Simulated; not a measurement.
Q: Monolayer Fe3SiTe2 (Fe3GeTe2-type, P-6m2 in the vacuum cell, 6 atoms) is relaxed with plane-wave PAW PBE. What in-plane lattice and thickness result?

A: a = 3.968 Å; 5.15 Å between the outermost nuclei.

Electronic character: metallic. Work function: 4.00 eV. Magnetic order: ferromagnetic. Net moment: 0.99 μB per atom.

The layer was typed in or built on a layer type; whether it exists free-standing was not checked. The PBE relaxation kept the symmetry of its start; whether a distortion lowers the energy is not shown. Spin order of the final state: ferromagnetic, not a proven ground state. No Hubbard U is applied. Scalar-relativistic: spin–orbit coupling is off unless named, which matters more the heavier the elements.

Potentials: the later of the program's two PAW sets.
